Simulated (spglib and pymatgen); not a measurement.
## TiSeS: one structure

```
CELL_PARAMETERS angstrom
      3.48827     0.00000     0.00000
     -1.74413     3.02093     0.00000
      0.00000     0.00000     6.18189
ATOMIC_POSITIONS crystal
  Ti 0.33333 0.66667 0.98598
  Se 0.66667 0.33333 0.24321
  S  0.00000 0.00000 0.77081
```

Question: Compute the reciprocal basis b1, b2, b3 (a_i·b_j = 2π δ_ij).

Answer: rows in 1/Å:
```
1.8012  1.0399  0.0000
0.0000  2.0799  0.0000
0.0000  0.0000  1.0164
```

Zone volume 3.808 Å⁻³.

Question: Reduce the Γ-centred 18×18×8 Monkhorst–Pack mesh by symmetry and time reversal: how many points are left?

Answer: 266 of 2592.

Coordinates from mp-1216698 of the Materials Project (computed, not measured). (spglib and pymatgen; tolerance 0.01 Å.)
